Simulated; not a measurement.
The cell whose phonons are given is a generated cell of TaN: the first start was made by placing the elements on the sites of a structure type, and the end was not matched to a known phase here, so it may be hypothetical. Known forms of TaN include space group No. 225.

Phonons of a relaxed structure of TaN by density-functional perturbation theory (low response-accuracy setting, no LO–TO term) at Γ and zone-boundary points with q components 0 or ½ of the primitive reciprocal vectors. Computed with PBEsol (plane waves to 420 eV, PAW, scalar-relativistic). Γ-centred k-mesh 14×14×14, Fermi–Dirac smearing 0.05 eV. The values are rounded to 5 cm⁻¹; in metals and narrow-gap cells they move by 10 % and more with mesh and smearing.

```
TaN
1.0
    2.72242     0.00000     0.00000
    0.00000     2.72242     0.00000
    0.00000     0.00000     2.72242
N Ta
1 1
Cartesian
  1.36121   1.36121   1.36121
  0.00000   0.00000   0.00000
```

Space group Pm-3m (No. 221), CsCl type.

```tsv
q	wavenumbers (cm⁻¹; i marks imaginary)
Γ	0 (×3), 295 (×3)
X (½, 0, 0)	75 (×2), 250, 405 (×2), 530
M (½, ½, 0)	105, 200 (×2), 235, 485 (×2)
R (½, ½, ½)	185 (×3), 530 (×3)
```

No instability shows at these points (nothing beyond 15i cm⁻¹, the threshold used here). Other wavevectors were not sampled, so this does not prove stability.

No spin polarisation in the result.
